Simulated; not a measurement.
According to r²SCAN (plane waves, PAW), CsGeI₃ in the trigonal phase (R3m; Cs on 3a, Ge on 3a, I on 9b) relaxes to a = 8.435 Å, c = 10.767 Å. Cs has 12 nearest neighbours from 4.22 Å (cuboctahedral). Its formation energy from the elements is -0.94 eV/atom, with no fitted shifts.

It is gapped at this level: 1.10 eV (direct). The valence maximum lies at T and the conduction minimum at T. HSE06 on the same cell gives 1.32 eV. Gap from r²SCAN with spin–orbit coupling: 1.00 eV. Electrons at the band edge weigh 0.11, 0.54, 0.54 mₑ (principal values). The hole mass is 0.12, 0.19, 0.19 mₑ (principal values).

The bulk modulus is 9.5 GPa. The relaxed-ion elastic constants in GPa are C11 = 22.0, C12 = 6.4, C13 = 5.0, C14 = 1.1, C33 = 13.8, C44 = 6.0. The elastic constants imply a Debye temperature near 114 K. Without the LO–TO term the highest mode at Γ lies at 143 cm⁻¹. Bader charges are Cs +0.87, Ge +0.71, I -0.52 e.

The first step of the workflow began from a Materials Project structure, measured or hypothetical; the Crystallography Open Database files this formula in space group No. 160, but the cells were not matched. Whether it is the stable phase at ambient conditions was not checked. Symmetry was held in the r²SCAN relaxation; of distortions, only those at the zone centre were tested. The references are the lowest solids computed at this level, not always the standard phases. Spin–orbit coupling is left out wherever it is not named.

Potentials: the later of the program's two PAW sets.
